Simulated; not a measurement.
PaPdSi (BaPtSb-type structure)

Method: PBEsol, scalar-relativistic; collinear spin; PAW, 420 eV, 8×8×8 k-mesh, Gaussian smearing of 0.05 eV. The datasets are the program's generated set soft_2.

```
CELL_PARAMETERS angstrom
4.21054 0.00000 0.00000
-2.10527 3.64643 0.00000
0.00000 0.00000 3.67928
ATOMIC_POSITIONS crystal
Pa 0.00000 0.00000 0.00000
Pd 0.66667 0.33333 0.50000
Si 0.33333 0.66667 0.50000
```

The structure was built from a prototype; whether the compound forms in it isn't claimed.

Magnetic state: non-magnetic, site spin moments none.

The cell above was scaled in volume, and shape and atoms were relaxed at each volume within its symmetry. Energies are counted from the cell above.

```json
{"V (Å³/atom)": "18.077", "ΔE (meV/atom)": "14.04", "P from the stress (GPa)": "6.18"}
{"V (Å³/atom)": "18.453", "ΔE (meV/atom)": "3.36", "P from the stress (GPa)": "2.96"}
{"V (Å³/atom)": "18.830", "ΔE (meV/atom)": "0.00", "P from the stress (GPa)": "0.01"}
{"V (Å³/atom)": "19.206", "ΔE (meV/atom)": "3.29", "P from the stress (GPa)": "-2.74"}
{"V (Å³/atom)": "19.583", "ΔE (meV/atom)": "12.72", "P from the stress (GPa)": "-5.24"}
```

Problem. Do the energies and the pressures agree? Compare −ΔE/ΔV between neighbouring points (1 meV/Å³ = 0.1602 GPa) with the mean of their pressures.

Solution. 
| interval (Å³/atom) | −ΔE/ΔV (GPa) | mean P (GPa) |
| --- | --- | --- |
| 18.08 to 18.45 | 4.5 | 4.6 |
| 18.45 to 18.83 | 1.4 | 1.5 |
| 18.83 to 19.21 | -1.4 | -1.4 |
| 19.21 to 19.58 | -4.0 | -4.0 |
They differ by 0.05 GPa at most.

Problem. What do the two routes give for V0, B0 and B0′?

Solution. A third-order Birch–Murnaghan fit of the energies: V0 = 18.83 Å³/atom, B0 = 142 GPa, B0′ = 3.4. A polynomial of P in ln V, with B = −dP/d ln V at P = 0: V0 = 18.83 Å³/atom, B0 = 142 GPa, B0′ = 3.1. B0′ isn't converged to its last digit.

B0·V0 = 142.1 GPa × 18.83 Å³ = 16.70 eV/atom sets the scale: near the minimum ΔE ≈ ½ B0 V0 x², with x = V/V0 − 1, and a pressure of 1.4 GPa squeezes the volume by about 1 %. At the ends of the curve: x = −4.0 % predicts 13.2 meV/atom and the run gives 14.0; x = +4.0 % predicts 13.5 meV/atom and the run gives 12.7. The curve is steeper than the parabola on the compressed side and flatter on the expanded side: the bulk modulus rises with pressure.

Scalar-relativistic only: spin–orbit splittings of the heavy atoms' levels are missing. The run wasn't fully tested for a lower electronic state. The starting moments died out; a magnetic state reached from other starts isn't excluded. The run is a metal.

Run times: 5 of the runs behind this (inputs of 3 atoms) took 24 to 33 s of wall time each (median 26 s), on 4 threads of Arm Neoverse V1. Launch command: `dft run input.yaml --threads 4 --pin off --max-ram 4096MiB --backend cpu --events-out ev --progress --plain --runs-dir out`. The hosts were shared, and the program was a development build.
